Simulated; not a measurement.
## 209Bi nuclear quadrupole resonance in Bi2Se3 at a changed volume

Cell: a structure deposited in the COD, relaxed with PBE at fixed cell and then changed (volume scaled by 0.98, ions relaxed).

```cif
data_structure
_symmetry_space_group_name_H-M 'P 1'
_symmetry_Int_Tables_number 1
_cell_length_a 9.3568
_cell_length_b 9.3568
_cell_length_c 9.3568
_cell_angle_alpha 24.080
_cell_angle_beta 24.080
_cell_angle_gamma 24.080
_cell_volume 119.84
loop_
_atom_site_label
_atom_site_type_symbol
_atom_site_fract_x
_atom_site_fract_y
_atom_site_fract_z
_atom_site_occupancy
Bi1 Bi 0.59712 0.59712 0.59712 1
Bi2 Bi 0.40288 0.40288 0.40288 1
Se3 Se 0.79618 0.79618 0.79618 1
Se4 Se 0.20382 0.20382 0.20382 1
Se5 Se 0.00000 0.00000 0.00000 1
```

Atoms are numbered from 1 in the order listed; like atoms form one site, named after its first atom.

The numbers come from a DFT calculation (PBE, plane waves and PAW, scalar-relativistic, 420 eV cutoff, Γ-centred 14×14×14 k-points, Fermi–Dirac smearing 0.05 eV).

209Bi: I = 9/2, Q = -516.0 mb (year-2017 value). Static lattice, zero field.

(1) The simulated lines lie at 1.48, 2.96, 4.44, 5.92 MHz. What are |C_Q|, η and |V_zz| at Bi?

## Answers

(1) For I = 9/2 and η = 0 the lines are |C_Q|/24 times 1, 2, 3 and 4; η shifts the lowest up most. Here |C_Q| = 35.5 MHz, η = 0.00 and |V_zz| = 2.84 × 10²¹ V/m². The calculation gives V_zz positive; the lines don't show the sign. The site has 6 Se at 2.78–2.94 Å.

An axis of threefold or higher order runs through Bi, so V_zz lies along it and η is zero.

With no gap above 0.1 eV, as in a metal, the gradients can converge slowly in k. Spin–orbit coupling is left out, which by the program's warning shifts gradients at and beside heavy atoms such as Bi by some per cent, and by up to a factor of two. Newer work puts Q(²⁰⁹Bi) near −420 mb, which would lower these couplings by about a fifth. Semilocal functionals make gaps too small and can close them, so the real compound need not be a metal. At this changed cell the PBE pressure is 14 GPa.

The run behind this (5 atoms in its input) needed 2.3 min (wall time) on one thread of Intel Xeon 6975P-C (Granite Rapids), with a peak memory of 1.5 GiB. Launch command: `dft run input.yaml --threads 1 --pin off --max-ram 3072MiB --backend cpu --events-out ev --progress --plain --runs-dir out`. The host was shared, so the time is rough. The program was a development build.
